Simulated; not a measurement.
MgZn3S4 in space group Pm (No. 6; Pearson symbol mP8) under volume change, plane-wave PAW PBEsol, shape and atoms relaxed at each volume.

```json
[
 {"V (Å³/atom)": "18.226", "E − E(relaxed) (meV/atom)": "43.3", "P (GPa)": "8.36", "gap on the k-mesh (eV)": "2.69"},
 {"V (Å³/atom)": "18.827", "E − E(relaxed) (meV/atom)": "(withheld)", "P (GPa)": "(withheld)", "gap on the k-mesh (eV)": "(withheld)"},
 {"V (Å³/atom)": "19.428", "E − E(relaxed) (meV/atom)": "4.3", "P (GPa)": "2.35", "gap on the k-mesh (eV)": "2.42"},
 {"V (Å³/atom)": "20.029", "E − E(relaxed) (meV/atom)": "0.0", "P (GPa)": "0.00", "gap on the k-mesh (eV)": "2.30"},
 {"V (Å³/atom)": "20.630", "E − E(relaxed) (meV/atom)": "3.8", "P (GPa)": "-2.00", "gap on the k-mesh (eV)": "2.18"},
 {"V (Å³/atom)": "21.231", "E − E(relaxed) (meV/atom)": "14.6", "P (GPa)": "-3.70", "gap on the k-mesh (eV)": "2.06"},
 {"V (Å³/atom)": "21.832", "E − E(relaxed) (meV/atom)": "(withheld)", "P (GPa)": "(withheld)", "gap on the k-mesh (eV)": "(withheld)"}
]
```

Task: Some entries are withheld; supply them.

Result: 
- 18.827, E − E(relaxed) (meV/atom): 18.2
- 18.827, P (GPa): 5.11
- 18.827, gap on the k-mesh (eV): 2.55
- 21.832, E − E(relaxed) (meV/atom): 31.3
- 21.832, P (GPa): -5.15
- 21.832, gap on the k-mesh (eV): 1.95

Task: What does a third-order Birch–Murnaghan fit give for V₀, B₀ and B′?

Result: V₀ = 20.03 Å³/atom, B₀ = 72.1 GPa, B′ = 4.3.

Task: How does the gap respond to pressure near equilibrium?

Result: dE_g/d ln V ≈ -4.1 eV, so dE_g/dP = −(dE_g/d ln V)/B₀ ≈ 57 meV/GPa (for the gap sampled on this mesh).

The first step of the workflow began from a Materials Project structure, measured or hypothetical; the Crystallography Open Database copy checked does not list it. With Mg and Zn taken as one species the cell has the higher symmetry P6_3mc, so it may be an ordered model of a mixed-site phase. Whether it is the stable phase at ambient conditions was not checked. The PBEsol relaxation kept the symmetry of its start; of distortions, only those at the zone centre were tested.

Potentials: the later of the program's two PAW sets.
